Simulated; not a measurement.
## CuGe₃ and its competing phases

Method: DFT PBE, scalar-relativistic, plane waves, PAW. Settings: cutoff 420 eV, Γ-centred meshes spaced at most about 0.3 Å⁻¹, and about 0.25 Å⁻¹ or finer for metals (2π included), Gaussian smearing. No spin polarisation.

Energies over the elements count from the elements' standard structures at the same level, with no fitted energy shifts.

Temperature and zero-point effects are left out.

The competitors are the elements and 2 reference phases of this chemical system (from databases or known types: Cu3Ge, CuGe2), relaxed at the same level; other known phases may be missing.

The candidate was reached from: Ti3Cu type (P4/mmm), changed on relaxing.

```
Cu Ge
1.0
     4.11955    0.00000    0.00000
     0.00000    4.11955    0.00000
     0.00000    0.00000    4.11955
Cu Ge
1 3
Direct
  0.00000 0.00000 0.00000
  0.50000 0.50000 0.00000
  0.00000 0.50000 0.50000
  0.50000 0.00000 0.50000
```

**Question.** Where does it stand against these competitors?

**Answer.** Not stable. Its formation energy is 0.315 eV/atom. The lowest competing mixture at this composition is this:

```json
{"phase": "Cu", "space group": "-", "source": "element", "share of atoms": "0.2500", "ΔE_f (eV/atom)": "-0.0001"}
{"phase": "Ge", "space group": "-", "source": "element", "share of atoms": "0.7500", "ΔE_f (eV/atom)": "-0.0031"}
```

The lowest database cells of Cu (-0.0001) and Ge (-0.0031) lie slightly below the reference, hence the non-zero entries.

The mixture lies at -0.002 eV/atom, and the candidate lies 0.32 eV/atom above it. The candidate matches no cell in the subsets of the Crystallography Open Database and the Materials Project at hand. The margin is far too high for a likely synthesis. It has the Cu3Au (L1_2) type.
